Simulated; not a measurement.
K2SnBr6 in 8 trial structures

K2SnBr6 was placed in 8 structures, taken from a database of computed structures, borrowed from other compounds or built from prototypes, and relaxed with PBEsol and then r2SCAN+rVV10, symmetry kept. Energies are static, from a final single point; gaps are the least over its mesh and special points. Computed values for non-magnetic cells; some structures come from databases, others from prototypes and may be hypothetical.

```json
{"start": "K2ReF6 type (No. 164)", "ends in": "P-3m1", "volume (Å³/atom)": "32.54", "energy, r2SCAN+rVV10 (meV/atom)": "32", "gap, r2SCAN+rVV10 (eV)": "1.60", "shaken (PBEsol)": "not tested"}
{"start": "Li2ZrF6 type (No. 162)", "ends in": "P-31m", "volume (Å³/atom)": "35.44", "energy, r2SCAN+rVV10 (meV/atom)": "101", "gap, r2SCAN+rVV10 (eV)": "2.11", "shaken (PBEsol)": "not tested"}
{"start": "K2CoF6 type (No. 139)", "ends in": "Fm-3m", "volume (Å³/atom)": "32.07", "energy, r2SCAN+rVV10 (meV/atom)": "0", "gap, r2SCAN+rVV10 (eV)": "1.48", "shaken (PBEsol)": "not tested"}
{"start": "V2CdO6 type (No. 12)", "ends in": "C2/m", "volume (Å³/atom)": "32.12", "energy, r2SCAN+rVV10 (meV/atom)": "237", "gap, r2SCAN+rVV10 (eV)": "metal", "shaken (PBEsol)": "not tested"}
{"start": "Ba2SrI6 type (No. 189)", "ends in": "P-62m", "volume (Å³/atom)": "28.75", "energy, r2SCAN+rVV10 (meV/atom)": "263", "gap, r2SCAN+rVV10 (eV)": "metal", "shaken (PBEsol)": "not tested"}
{"start": "database cell Fm-3m (9 atoms)", "ends in": "Fm-3m", "volume (Å³/atom)": "32.07", "energy, r2SCAN+rVV10 (meV/atom)": "0", "gap, r2SCAN+rVV10 (eV)": "1.48", "shaken (PBEsol)": "not tested"}
{"start": "Nd2SO6 type (No. 121)", "ends in": "I-42m", "volume (Å³/atom)": "42.49", "energy, r2SCAN+rVV10 (meV/atom)": "153", "gap, r2SCAN+rVV10 (eV)": "1.50", "shaken (PBEsol)": "not tested"}
{"start": "K2TiF6 type (No. 164)", "ends in": "P-3m1", "volume (Å³/atom)": "32.54", "energy, r2SCAN+rVV10 (meV/atom)": "32", "gap, r2SCAN+rVV10 (eV)": "1.60", "shaken (PBEsol)": "not tested"}
```
Energies count from the lowest cell; the last column tells what a randomly displaced small cell does when relaxed without symmetry, which tests only the distortions that fit it.

Of the symmetric cells the lowest is the one started from K2CoF6 type (No. 139), which ends in Fm-3m (No. 225), 32 meV an atom below the next (K2TiF6 type (No. 164)). Other structures, not tried here, could lie lower.

The start from database cell Fm-3m (9 atoms) relaxes into the same structure as K2CoF6 type (No. 139). The start from K2ReF6 type (No. 164) relaxes into the same structure as K2TiF6 type (No. 164).

The cells in order of energy (the first three):
- K2CoF6 type (No. 139): Fm-3m, 32.07 Å³ an atom. K is surrounded by 12 Br at 3.71 Å; Sn is surrounded by 6 Br at 2.61 Å; Br is surrounded by 1 Sn at 2.61 Å and 4 K at 3.71 Å.
- K2TiF6 type (No. 164): P-3m1, 32.54 Å³ an atom. K is surrounded by 12 Br at 3.48–4.04 Å; Sn is surrounded by 6 Br at 2.61 Å; Br is surrounded by 1 Sn at 2.61 Å and 4 K at 3.48–4.04 Å.
- Li2ZrF6 type (No. 162): P-31m, 35.44 Å³ an atom. K has 6 Br at 3.23 Å; Sn has 6 Br at 2.62 Å; Br has 1 Sn at 2.62 Å and 2 K at 3.23 Å.

The lowest symmetric cell:
```xyz
9
Lattice="-3.7089 3.7089 5.2448 3.7089 -3.7089 5.2448 3.7089 3.7089 -5.2448" Properties=species:S:1:pos:R:3 pbc="T T T"
K     0.0000    3.7089    2.6224
K     3.7089    0.0000    2.6224
Sn    0.0000    0.0000    0.0000
Br    1.8439    1.8439    0.0000
Br    1.8650    1.8650    5.2448
Br    1.8650   -1.8650    5.2448
Br   -1.8650    1.8650    5.2448
Br    0.0000    0.0000    2.6076
Br    0.0000    0.0000    7.8821
```

No spin-orbit coupling is included; it can move band edges with weight on the heavy atoms by tenths of an eV.

Wall-clock times with 9 atoms in the input: r2SCAN+rVV10 single point (8 runs), 13 to 56 s each; PBEsol relaxation (8 runs), 7.2 s to 3.3 min each; r2SCAN+rVV10 relaxation (8 runs), 34 s to 3.4 min each. They ran on 4 threads of Arm Neoverse V1 or Arm Neoverse V2. Launch command: `dft run input.yaml --threads 4 --pin off --max-ram 4608MiB --backend cpu --events-out ev --progress --plain --runs-dir out`. The times give a sense of scale, and aren't a controlled comparison. The hosts were shared, so the times are rough. The program was a development build.
